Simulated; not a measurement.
Phonons of hypothetical SiO₂ (CdI2 type) at Γ, M = (0.5, 0.0, 0.0), A = (0.0, 0.0, 0.5), L = (0.5, 0.0, 0.5).

hypothetical SiO$_{2}$ (CdI2 type)

```
SiO2
1.0
    2.67311     0.00000     0.00000
   -1.33655     2.31498     0.00000
    0.00000     0.00000     4.81632
Si O
1 2
Direct
  0.00000   0.00000   0.00000
  0.66667   0.33333   0.18735
  0.33333   0.66667   0.81265
```

Computed with r2SCAN (plane waves to 500 eV, PAW, scalar-relativistic). Harmonic phonons by density-functional perturbation theory on a 12×12×6 k mesh, in cm⁻¹; i marks imaginary ones, q is in fractions of the reciprocal vectors of the cell shown, and the three acoustic modes at Γ are left out. The non-analytic (LO-TO) term is not included, so polar modes at Γ have their transverse values. SiO2 was placed on the CdI2 prototype; in this space group it isn't among the measured cells at hand, so it is a hypothetical phase, unless it forms under other conditions; the measured cells at hand have space group No. 92 or 136 or 152 or 180 (the last is β-quartz, a high-temperature form). SiO2 was relaxed with its symmetry unable to fall.

```csv
q,wavenumbers (cm⁻¹)
Γ,"564 (×2), 579 (×2), 725, 874"
"M = (0.5, 0.0, 0.0)","303, 412, 456, 522, 540, 671, 752, 778, 864"
"A = (0.0, 0.0, 0.5)","22 (×2), 49, 563 (×2), 580 (×2), 723, 978"
"L = (0.5, 0.0, 0.5)","311, 412, 459, 519, 539, 670, 754, 778, 852"
```

The structure shows no imaginary mode at these points (lowest 22 cm⁻¹ at A = (0.0, 0.0, 0.5)); other wave vectors were not tested.

Highest mode: 978 cm⁻¹ at A = (0.0, 0.0, 0.5).
